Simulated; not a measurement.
Consider the following.

BeS:
```
CELL_PARAMETERS angstrom
      0.00000     2.39805     2.39805
      2.39805     0.00000     2.39805
      2.39805     2.39805     0.00000
ATOMIC_POSITIONS crystal
  Be 0.00000 0.00000 0.00000
  S  0.25000 0.25000 0.25000
```

This is the LDA-relaxed structure.

Task: All from the unnamed program at the LDA level (PAW), unless another level is named. Give the Poisson's ratio.

Result: 0.22.

Task: What about the elastic constants (relaxed ions, GPa)?

Result: C11 = 168, C12 = 68.9, C44 = 87.0.

Space group F-43m (zinc blende). The LDA relaxation kept the symmetry of its start.

Potentials: the earlier of the program's two PAW sets. The files were generated under PBE; for other functionals the program regenerates the frozen cores, and for LDA and PBEsol the local potential too.
